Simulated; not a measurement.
GaN (wurtzite, P6_3mc) at seven volumes, DFT-LDA with PAW potentials, shape and atoms relaxed at each. One row is withheld.

```tsv
V (Å³/atom)	P (GPa)	gap on the k-mesh (eV)
10.055	?	?
10.387	14.34	2.55
10.718	6.59	2.34
11.050	0.00	2.13
11.381	-5.61	1.93
11.713	-10.38	1.74
12.044	-14.43	1.56
```

**Question.** Fit the shown pressures and predict the withheld one.

**Answer.** Third-order Birch–Murnaghan: P = (3/2)B₀(x^(7/2) − x^(5/2))[1 + (3/4)(B′ − 4)(x − 1)] with x = (V₀/V)^(2/3). Least squares on the six rows gives V₀ = 11.050 Å³/atom, B₀ = 202.3 GPa, B′ = 4.40. At V = 10.055, x = 1.0649 and P = 23.51 GPa. The run itself gave 23.43 GPa.

**Question.** Do the same for the gap.

**Answer.** A parabola in y = ln(V/V₀) gives E_g = 2.13 + (-6.7)y + (1)y² eV; at y = -0.0944 that is 2.77 eV. The run gave 2.77 eV.

The LDA relaxation kept the symmetry of its start. Spin–orbit coupling is left out wherever it is not named.

Potentials: the earlier of the program's two PAW sets. The files were generated under PBE; for other functionals the program regenerates the frozen cores, and for LDA and PBEsol the local potential too.
